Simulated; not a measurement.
Relaxed Sn (space group I4/mmm):

```
Sn
1.0
   -3.51959     3.51959     4.14568
    0.00000     0.00000     4.14568
    1.75980     1.75980    -2.07284
Sn
2
Direct
  0.00000   0.00000   0.00000
  0.50000   0.00000   0.00000
```

The atoms are displaced by Q × the pattern below (from a DFPT mode at X = (0.5, 0.5, 0.0), largest move 1; Q in Å), at fixed cell. (q is in reciprocal vectors of the primitive cell; the cell shown is doubled to hold the pattern.)

```csv
atom,x,y,z
Sn1,-0.707,-0.707,0.000
Sn2,0.707,0.707,0.000
```

These are LDA (plane waves to 420 eV, PAW, scalar-relativistic) values and carry that method's errors. k mesh 19×19×19 (Γ-centred), Fermi-Dirac smearing 0.05 eV. E stands for the smeared free energy. With partly filled bands, energies and forces of such displacements shift with the k mesh and the smearing. Sn was relaxed with its symmetry unable to fall. The relaxation of Sn began in Immm and ended in this group. This body-centred tetragonal cell, relaxed at zero pressure, is a computed structure and not the ambient form of Sn; the measured ambient cells at hand have space group No. 141 or 227. ΔE is measured from the undisplaced structure. The last digit holds for this mesh only.

| Q (Å) | ΔE (meV/cell) |
|---|---|
| -0.275 | 7.33 |
| -0.229 | 2.01 |
| -0.183 | -0.58 |
| -0.138 | -1.28 |
| -0.092 | -0.88 |
| -0.046 | -0.26 |
| 0.000 | 0.00 |
| 0.046 | -0.26 |
| 0.092 | -0.88 |
| 0.138 | -1.28 |
| 0.183 | -0.58 |
| 0.229 | 2.01 |
| 0.275 | 7.33 |

Task: Is this a single well or a double well?

Result: A double well: the undisplaced structure is a maximum between two minima.

Task: By a smooth curve through the points, how far does the most displaced atom move to reach the deepest minimum?

Result: 0.138 Å from zero.

Task: By a smooth curve, how deep is the well, measured from the undisplaced structure?

Result: 1.3 meV/cell, cell held fixed.

Task: What harmonic wavenumber does the curvature at Q = 0 give?

Result: About 17i cm⁻¹. By second differences, E″ = -0.26 eV/Å², M = Σ mᵢ|uᵢ|² = 237.4 u, ν̃ = 521.5·√(|E″|/M), imaginary since E″ < 0.

(For displaced atoms, the force is minus the slope of the energy, and its curvature is a force constant, which sets phonon frequencies.)
